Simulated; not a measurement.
Relaxed hypothetical Bi2Te3 (space group P-3m1):

```xyz
10
Lattice="4.4344 0.0000 0.0000 -2.2172 3.8403 0.0000 0.0000 0.0000 22.2941" Properties=species:S:1:pos:R:3 pbc="T T T"
Bi     0.0000     2.5602     2.0613
Bi     0.0000     2.5602    13.2084
Bi     2.2172     1.2801     9.0858
Bi     2.2172     1.2801    20.2328
Te     0.0000     0.0000     0.0000
Te     0.0000     0.0000    11.1471
Te     0.0000     2.5602     7.3647
Te     0.0000     2.5602    18.5118
Te     2.2172     1.2801     3.7824
Te     2.2172     1.2801    14.9295
```

A phonon eigenvector at A = (0.0, 0.0, 0.5) is frozen into this cell: atom i moves by Q times the vector below, so Q is the largest atomic displacement, in Å. The cell is held. (q is in reciprocal vectors of the primitive cell; the cell shown is doubled to hold the pattern.)

| atom | x | y | z |
|---|---|---|---|
| Bi1 | 0.000 | 0.000 | 0.877 |
| Bi2 | 0.000 | 0.000 | -0.877 |
| Bi3 | 0.000 | 0.000 | -0.877 |
| Bi4 | 0.000 | 0.000 | 0.877 |
| Te5 | 0.000 | 0.000 | -0.852 |
| Te6 | 0.000 | 0.000 | 0.852 |
| Te7 | 0.000 | 0.000 | 1.000 |
| Te8 | 0.000 | 0.000 | -1.000 |
| Te9 | 0.000 | 0.000 | -1.000 |
| Te10 | 0.000 | 0.000 | 1.000 |

The numbers are results of PBE (plane waves to 420 eV, PAW, scalar-relativistic), not measurements. k mesh 9×9×2 (Γ-centred), Fermi-Dirac smearing 0.05 eV. The energy includes the smearing's −TS. Bi2Te3 was placed on the given prototype; in this space group it isn't among the measured cells at hand, so it is a hypothetical phase, unless it forms under other conditions; the measured ambient cells at hand have space group No. 166. Bi2Te3 was relaxed with its symmetry unable to fall. Spin-orbit coupling is left out, though Bi and Te are heavy. ΔE is measured from the undisplaced structure.

| Q (Å) | ΔE (meV/cell) |
|---|---|
| -0.100 | 453 |
| -0.067 | 203 |
| -0.033 | 51 |
| 0.000 | 0 |
| 0.033 | 51 |
| 0.067 | 203 |
| 0.100 | 453 |

Which DFPT wavenumber at A = (0.0, 0.0, 0.5) belongs to this mode?
A. 65 cm⁻¹
B. 136 cm⁻¹
C. 97 cm⁻¹
D. 35 cm⁻¹

B, 136 cm⁻¹. The curvature of the scan gives 137 cm⁻¹

(For displaced atoms, the force is minus the slope of the energy, and its curvature is a force constant, which sets phonon frequencies.)
